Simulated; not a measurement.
# NaB: what symmetry allows forces and stress to be

```yaml
crystal:
  lattice:
    - [0.00000, 2.68387, 2.68387]
    - [2.68387, 0.00000, 2.68387]
    - [2.68387, 2.68387, 0.00000]
  atoms:
    - { symbol: Na, position: [0.01677, 0.98323, 0.01677] }
    - { symbol: B, position: [0.50000, 0.50000, 0.50000] }
```

These are results of DFT PBEsol, scalar-relativistic, plane waves, PAW, not measurements.

Settings: cutoff 420 eV, Γ-centred mesh 12×12×12 on the computed 2-atom cell, Gaussian smearing of 0.10 eV; no spin polarisation.

This distorted cell has space group I4mm, with 8 operations.

Without a calculation: in which directions can each atom feel a force?

A force must be left unchanged by every operation that keeps its atom in place, so it lies in the space that those operations leave fixed. Atoms that the group maps onto each other feel forces of one size.
```tsv
atom	site symmetry	operations at the site	equivalent to atom	allowed force (Cartesian)
Na1	4mm	8	1	along (0.00, 1.00, 0.00)
B2	4mm	8	2	along (0.00, 1.00, 0.00)
```

That leaves 2 independent force components of 6, tied by 1 condition that the forces sum to zero, so 1 remains. A relaxation in this cell that keeps the symmetry moves the atoms in these directions alone.

And the stress tensor?

It must be invariant under the point group, which leaves 2 independent components: yz, xz, xy vanish; xx = zz.

Do the computed values obey this?

Yes. Forces (eV/Å):
```
Na1  0.000 -0.210  0.000
B2   0.000  0.210  0.000
```

Stress (GPa, compression positive, xx yy zz yz xz xy): -0.99 -0.60 -0.99 0.00 0.00 0.00. The program imposes the same operations on density, forces and stress, so this confirms the analysis and is no independent test of the calculation.

Cost: the PBEsol single point behind this (2 atoms in its input) took 6.1 s (wall time) on one thread (processor not recorded). Command: `dft run input.yaml --threads 1 --pin off --max-ram 1331MiB --backend cpu --events-out ev --progress --plain --runs-dir out`. The program was a development build.
